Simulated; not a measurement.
AgF2:
```
CELL_PARAMETERS angstrom
      5.12791     0.00000     0.00000
      0.00000     5.61049     0.00000
     -0.00004     0.00000     5.73734
ATOMIC_POSITIONS crystal
  Ag 0.50000 0.00000 0.50000
  Ag 0.50000 0.50000 0.00000
  Ag 0.00000 0.50000 0.50000
  Ag 0.00000 0.00000 0.00000
  F  0.68469 0.30412 0.63063
  F  0.31531 0.69588 0.36937
  F  0.31531 0.80412 0.86937
  F  0.68469 0.19588 0.13063
  F  0.18469 0.19588 0.36937
  F  0.81531 0.80412 0.63063
  F  0.81531 0.69588 0.13063
  F  0.18469 0.30412 0.86937
```
The run started spin-polarised and ended antiferromagnetic, with final moments on the four Ag atoms, in the order listed, of -0.48 -0.48 0.48 0.48 μB.

Relaxed with r²SCAN+D4.

Map the electron localisation function on the plane through (0.500, 0.000, 0.500) spanned by u = [1, 1, 0] and v = [1, 0, 1] in lattice vectors, from DFT-r²SCAN+D4 with PAW potentials.

x is the fraction of u, y of v (the angle between them is 63°; rows are the nearest grid lines); atoms in the plane: Ag at (0.00, 0.00), Ag at (0.50, 0.50), Ag at (0.50, 0.00), Ag at (0.00, 0.50), F at (0.69, 0.63), F at (0.31, 0.37).
```
|@@#*=. :+**+: .=*#@@@#*=. :+**+: .=*#@@|
|%%##+-.  .::.  :=**###*+-..=#%%#-..-*#%|
|****+=:    .   .:=+****+-. :*#%#+: .=**|
|:----:.          .:-===-:.  :=**+-.  .:|
|                              .::.     |
|          ....                         |
|  ...     .....     .-*%%%#*-.         |
|                    .=#@@@@@%#-  ..... |
|.              ....  :#%%##%%%+. .::::.|
|+=:.        ..-==+++-..#@%*+#%%-.:=++++|
|#**=:    .   :=*##%%*=:.-%@@@@%=.:=*###|
|@%#+-. .:--. .-+#%@@%*=:.-#%%%#-..=*%@@|
|@@%*=..-#%%%#-.:=*%@@%#+-. .--:. .-+#%@|
|###*=:.=%@@@@%-.:=*%%##*=:   .    :=**#|
|++++=:.-%%#+*%@#..-+++==-..        .:=+|
|.::::. .+%%%##%%#:  ....              .|
| .....  -#%@@@@@#=.                    |
|         .-*#%%%*-.     .....     ...  |
|                         ....          |
|     .::.                              |
|:.  .-+**=:  .:-===-:.          .:----:|
|**=. :+#%#*: .-+****+=:.   .    :=+****|
|%#*-..-#%%#=..-+*###**=:  .::.  .-+##%%|
|@@#*=. :+**+: .=*#@@@#*=. :+**+: .=*#@@|
```
Scale: ten equal steps from 0.012 (start of ' ') to 0.864 (end of '@'), in the order ' .:-=+*#%@'; x runs from 0.000 to 1.00, y from 0.000 (bottom) to 1.00 (top).

The density is the valence pseudo-density with augmentation charge, so density and ELF within about 1 Å of a nucleus are not all-electron values.

Space group Pbca. The first step of the workflow began from a Materials Project structure, measured or hypothetical; the Crystallography Open Database files this formula in space group No. 61, but the cells were not matched. Its standing as an ambient phase is unchecked. The r²SCAN+D4 relaxation kept the symmetry of its start, as lowered by the spin order; its stability against distortions is not shown here. The final state is antiferromagnetic, the only order run, not a proven ground state. Other orbital occupations within this spin state were not tried. No Hubbard U is applied.

Potentials: the later of the program's two PAW sets.
